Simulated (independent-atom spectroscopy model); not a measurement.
KAs₂Rh₂: electron backscattering and penetration

Material: KAs₂Rh₂, density 6.097 g/cm³ (from a DFT-relaxed cell). Monte Carlo simulation with 6000 electron tracks, free-atom Dirac elastic cross sections and the Joy-Luo stopping power; no straggling, secondaries or channelling.

Beam tilt 45° from the normal.

| beam (keV) | backscatter coefficient | mean exit energy / beam energy | depth holding 99 % of tracks (nm) | median deposition depth (nm) | radius holding 90 % of exits (nm) |
| --- | --- | --- | --- | --- | --- |
| 15 | 0.46 | 0.76 | 900 | 240 | 520 |
| 20 | 0.45 | 0.76 | 1400 | 400 | 860 |
| 30 | 0.46 | 0.76 | 2800 | 790 | 1700 |

Run: 2.0 s of CPU time on 1 thread of Intel(R) Xeon(R) Processor @ 2.60GHz (shared host), peak memory 0.87 GiB.
